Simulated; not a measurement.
SiGeC$_{2}$:
Space group P-4m2 (No. 115); a = b = 3.1560 Å, c = 4.4531 Å, α = β = γ = 90.00°

| atom | site | symmetry | x | y | z |
|---|---|---|---|---|---|
| Si | 1a | -4m2 | 0.0000 | 0.0000 | 0.0000 |
| C | 2g | 2mm. | 0.5000 | 0.0000 | 0.2363 |
| Ge | 1c | -4m2 | 0.5000 | 0.5000 | 0.5000 |

Relaxed with PBEsol.

Problem. Give the optical modes at the zone centre with their infrared activity from DFPT, PBEsol in a plane-wave PAW code.

Solution. Transverse frequencies, without the LO–TO term; a row sums one degenerate level.

```tsv
ω (cm⁻¹)	degeneracy	IR ((D/Å)²/amu)	activity	symmetry
281	2	0.21	IR	E
481	1	1.00	IR	B2
688	2	22.73	IR	E
737	1	34.88	IR	B2
757	2	46.68	IR	E
779	1	0.00	IR-inactive	A1
```

The start of the workflow was typed in or built on a structure type; neither database checked (COD, Materials Project) lists it. Its standing as an ambient phase is unchecked. The cell was relaxed with PBEsol under the symmetry of its start; of distortions, only those at the zone centre were tested.

Potentials: the earlier of the program's two PAW sets. The files were generated under PBE; for other functionals the program regenerates the frozen cores, and for LDA and PBEsol the local potential too.
